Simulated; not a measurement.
Here is the system:

SrClF:
```cif
data_Cl2F2Sr2
_chemical_formula_sum 'Sr2 Cl2 F2'
_space_group_name_H-M_alt 'P 1'
_space_group_IT_number 1
_cell_length_a 4.08520
_cell_length_b 4.08520
_cell_length_c 6.91327
_cell_angle_alpha 90.000
_cell_angle_beta 90.000
_cell_angle_gamma 90.000
loop_
_space_group_symop_operation_xyz
  'x, y, z'
loop_
_atom_site_label
_atom_site_type_symbol
_atom_site_fract_x
_atom_site_fract_y
_atom_site_fract_z
_atom_site_occupancy
Sr1 Sr 0.00000 0.50000 0.79868 1
Sr2 Sr 0.50000 0.00000 0.20132 1
Cl1 Cl 0.50000 0.00000 0.64362 1
Cl2 Cl 0.00000 0.50000 0.35638 1
F1 F 0.50000 0.50000 0.00000 1
F2 F 0.00000 0.00000 0.00000 1
```

This is the PBEsol-relaxed structure.

Question: All from PBEsol in a plane-wave PAW code, unless another level is named. Estimate the electron effective mass with spin–orbit coupling.

Answer: 0.46, 0.46, 0.86 mₑ (principal values).

Question: What about the band gap?

Answer: 5.73 eV (direct).

Question: Next, the gap with spin–orbit coupling?

Answer: 5.68 eV.

Question: Give the weight of the conduction-edge state by species (Voronoi cells).

Answer: Sr 43 %, Cl 41 %, F 16 %.

Space group P4/nmm. The workflow started from a Materials Project entry (that database holds measured and hypothetical structures alike); the Crystallography Open Database files this formula in space group No. 129, but the cells were not matched. Whether it is the stable phase at ambient conditions was not checked. The PBEsol relaxation kept the symmetry of its start; its stability against distortions is not shown here. Spin–orbit coupling is left out wherever it is not named.

Potentials: the later of the program's two PAW sets.
